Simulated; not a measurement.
Li2HfN2 in space group P-3m1 (No. 164; Li on 2d, Hf on 1a, N on 2d) at seven volumes, r²SCAN (plane waves, PAW), shape and atoms relaxed at each. One row is withheld.

| V (Å³/atom) | P (GPa) | gap on the k-mesh (eV) |
|---|---|---|
| 8.996 | 16.91 | 2.24 |
| 9.292 | 10.24 | 2.26 |
| 9.589 | 4.62 | 2.27 |
| 9.885 | -0.02 | 2.28 |
| 10.182 | -3.77 | 2.28 |
| 10.478 | -6.59 | 2.28 |
| 10.775 | ? | ? |

### Question
Fit the shown pressures and predict the withheld one.

### Answer
P = (3/2)B₀(x^(7/2) − x^(5/2))[1 + (3/4)(B′ − 4)(x − 1)] with x = (V₀/V)^(2/3). Least squares on the six rows gives V₀ = 9.888 Å³/atom, B₀ = 136 GPa, B′ = 5.83. At V = 10.775, x = 0.9443 and P = -9.09 GPa. The run itself gave -8.29 GPa.

### Question
Do the same for the gap.

### Answer
A parabola in y = ln(V/V₀) gives E_g = 2.28 + (0.2)y + (-3)y² eV; at y = 0.0859 that is 2.27 eV. The run gave 2.28 eV.

The first step of the workflow began from a Materials Project structure, measured or hypothetical; the Crystallography Open Database copy checked does not list it. Whether it is the stable phase at ambient conditions was not checked. Symmetry was held in the r²SCAN relaxation; whether a distortion lowers the energy is not shown. No spin polarisation was allowed. Scalar-relativistic: spin–orbit coupling is off unless named, which matters more the heavier the elements.

Potentials: the later of the program's two PAW sets.
